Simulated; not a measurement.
K₂S:
```xyz
3
Lattice="0.0000 3.7101 3.7101 3.7101 0.0000 3.7101 3.7101 3.7101 0.0000" Properties=species:S:1:pos:R:3 pbc="T T T"
K      1.8551     1.8551     1.8551
K      5.5652     5.5652     5.5652
S      0.0000     0.0000     0.0000
```

Relaxed with HSE06. Special points in fractions of this cell's reciprocal vectors: Γ (0.000, 0.000, 0.000); X (0.500, 0.000, 0.500); U (0.625, 0.250, 0.625); K (0.375, 0.375, 0.750); L (0.500, 0.500, 0.500); W (0.500, 0.250, 0.750).

### Question
List the band energies nearest the valence-band maximum at these points for DFT-HSE06 with PAW potentials.

### Answer
In eV from the valence-band maximum; about four levels below and three above (degenerate sets whole), none deeper than 8.9 eV; points with the same levels are listed once.

| k | below | above |
|---|---|---|
| Γ | -0.18 -0.18 -0.18 | 3.29 6.69 6.69 |
| X | -0.76 0.00 0.00 | 4.44 6.44 7.78 |
| U | -0.56 -0.21 -0.01 | 4.69 6.59 7.47 |
| L | -0.63 -0.06 -0.06 | 5.71 6.04 6.94 6.94 |
| W | -0.39 -0.39 -0.02 | 4.67 6.94 6.94 |

Space group Fm-3m (anti-fluorite). Symmetry was held in the HSE06 relaxation. The hybrid was solved on a coarse mesh, the path and, where they were found, the r²SCAN edge points; its band edges are the extreme levels among these.

Potentials: the later of the program's two PAW sets.
